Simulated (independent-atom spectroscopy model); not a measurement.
# Ion backscattering of SrEuSi₄

Material: SrEuSi₄, density 4.454 g/cm³ (from a DFT-relaxed cell). Simulated ion backscattering from a thin film (Rutherford cross sections with L'Ecuyer screening, mean atomic weights, no energy loss or resonances); ideal resolution, and atoms about as light as the ion give no peak.

Conditions: 2.3 MeV ⁴He ions, scattering angle 170°.

```
energy (keV)  assignment  relative intensity  kinematic factor  cross section (b/sr)
        1301          Si                19.2            0.5657                 0.187
        1918          Sr                36.5            0.8340                  1.42
        2072          Eu               100.0            0.9007                  3.90
```

Question: How do the shares of the listed intensity compare with the atomic fractions?

Answer: Eu: 64.2 % of the intensity, 16.7 % of the atoms; Sr: 23.4 % of the intensity, 16.7 % of the atoms; Si: 12.3 % of the intensity, 66.7 % of the atoms. The Rutherford cross section grows roughly as Z².
